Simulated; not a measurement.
LiF (zinc blende, F-43m) under volume change, the unnamed program at the PBEsol level (PAW), scaled uniformly.

| V (Å³/atom) | E − E(relaxed) (meV/atom) | P (GPa) | gap on the k-mesh (eV) |
|---|---|---|---|
| 9.108 | 16.1 | 6.24 | 8.20 |
| 9.408 | (withheld) | (withheld) | (withheld) |
| 9.709 | 1.6 | 1.76 | 7.84 |
| 10.009 | 0.0 | -0.01 | 7.68 |
| 10.309 | 1.5 | -1.51 | 7.53 |
| 10.609 | 5.5 | -2.81 | 7.38 |
| 10.910 | (withheld) | (withheld) | (withheld) |

Task: Fill in the missing entries.

Result: 
- 10.910, E − E(relaxed) (meV/atom): 11.9
- 10.910, P (GPa): -3.92
- 10.910, gap on the k-mesh (eV): 7.25
- 9.408, E − E(relaxed) (meV/atom): 6.8
- 9.408, P (GPa): 3.82
- 9.408, gap on the k-mesh (eV): 8.01

Task: What does a third-order Birch–Murnaghan fit give for V₀, B₀ and B′?

Result: V₀ = 10.01 Å³/atom, B₀ = 54.3 GPa, B′ = 4.2.

Task: How does the gap respond to pressure near equilibrium?

Result: dE_g/d ln V ≈ -5.3 eV, so dE_g/dP = −(dE_g/d ln V)/B₀ ≈ 97 meV/GPa (for the gap sampled on this mesh).

The start of the workflow was typed in or built on a structure type; neither database checked (COD, Materials Project) lists it. It is not the phase usual at ambient conditions (space group No. 225). The cell was relaxed with PBEsol under the symmetry of its start; phonons on a q-mesh show no instability.

Potentials: the earlier of the program's two PAW sets. The files were generated under PBE; for other functionals the program regenerates the frozen cores, and for LDA and PBEsol the local potential too.
